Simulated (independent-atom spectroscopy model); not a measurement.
# Simulated characterisation of HoRh

Density 11.437 g/cm³ (from a cell in the Crystallography Open Database); formula mass 268 g/mol; mass fractions Ho 61.6 %, Rh 38.4 %.

**Photon attenuation.** Calculated by the mixture rule from the Elam, Ravel and Sieber tables (narrow beam).

```
hν (keV)  μ/ρ (cm²/g)  half-value layer (mm)  photo (%)  coherent (%)  incoherent (%)
    2.75         1317               0.000460       99.4           0.6             0.0
      30        23.27                 0.0260       95.8           3.8             0.4
      40        10.82                 0.0560       93.8           5.3             1.0
    85.8        3.959                  0.153       93.0           4.2             2.8
     100        2.655                  0.228       91.1           4.8             4.1
   122.1        1.588                  0.382       87.6           5.7             6.7
     150       0.9500                  0.638       82.6           6.6            10.9
     300       0.2195                   2.76       52.9           7.9            39.2
     511       0.1068                   5.68       27.6           5.9            66.6
     754      0.07516                   8.06       15.8           3.9            80.3
```

**Electron-excited X-ray lines.** Calculated thin-foil intensities (RBEB ionisation, xraylib yields and rates) for an ideal detector. Only a fixed set of main lines is modelled (Kα, Kβ; from Sc Lℓ, Lη, Lα, Lβ1-4,6,15, Lγ1-3; from Gd Mα and Mβ, which are rough), and Siegbahn partners within 80 eV are merged at their weighted mean. Lines under 0.5 % are left out.

Conditions: 200 keV beam, spectrum up to 10 keV.

```csv
energy (keV),assignment,relative intensity
1.348,"Ho Mα1,2",100.0
1.388,Ho Mβ,35.5
2.377,Rh Lℓ,3.6
2.519,Rh Lη,1.1
2.696,"Rh Lα1,2",96.9
2.834,Rh Lβ1,35.2
2.906,"Rh Lβ3,4",8.2
2.923,Rh Lβ6,0.67
3.001,"Rh Lβ2,15",6.5
3.144,Rh Lγ1,2.4
3.364,"Rh Lγ2,3",1.4
5.943,Ho Lℓ,3.8
6.716,"Ho Lα1,2",87.7
6.790,Ho Lη,1.0
7.471,Ho Lβ4,7.4
7.526,Ho Lβ1,38.8
7.635,Ho Lβ6,0.88
7.653,Ho Lβ3,10.2
7.910,"Ho Lβ2,15",14.9
8.757,Ho Lγ1,6.8
9.072,"Ho Lγ2,3",4.3
```

**Photoelectron survey.** Simulated without chemical shifts from Dirac-Slater cross sections, dipole angular factors and TPP-2M paths; analyser transmission is flat. The TPP-2M gap parameter is set to 0, which shortens the paths if the solid is an insulator. At this photon energy non-dipole terms are ignored and TPP-2M is extrapolated. Listed are full shells bound by more than 14 eV, with kinetic energy above 150 eV and area above 1 % of the strongest (a doublet is listed only if both partners pass the cuts on binding and kinetic energy, and then whole if its stronger partner passes 1 %); Auger lines and the 2s levels of N, O and F are left out, and shallow levels are bands in real solids.

Conditions: photon energy 2984.3 eV, 54.7° between source and analyser.

| binding energy (eV) | assignment | relative intensity |
| --- | --- | --- |
| 24.1 | Ho 5p3/2 | 2.9 |
| 30.8 | Ho 5p1/2 | 1.6 |
| 47.3 | Rh 4p3/2 | 4.8 |
| 49.3 | Ho 5s | 1.6 |
| 50.5 | Rh 4p1/2 | 2.6 |
| 81.4 | Rh 4s | 2.9 |
| 160.0 | Ho 4d | 40.4 |
| 307.2 | Rh 3d5/2 | 15.4 |
| 308.2 | Ho 4p3/2 | 21.0 |
| 311.9 | Rh 3d3/2 | 10.8 |
| 343.5 | Ho 4p1/2 | 10.6 |
| 432.4 | Ho 4s | 8.6 |
| 496.5 | Rh 3p3/2 | 27.0 |
| 521.3 | Rh 3p1/2 | 14.3 |
| 628.1 | Rh 3s | 12.7 |
| 1351.0 | Ho 3d5/2 | 100.0 |
| 1392.0 | Ho 3d3/2 | 70.0 |
| 1741.0 | Ho 3p3/2 | 51.1 |
| 1923.0 | Ho 3p1/2 | 21.7 |
| 2128.0 | Ho 3s | 12.9 |
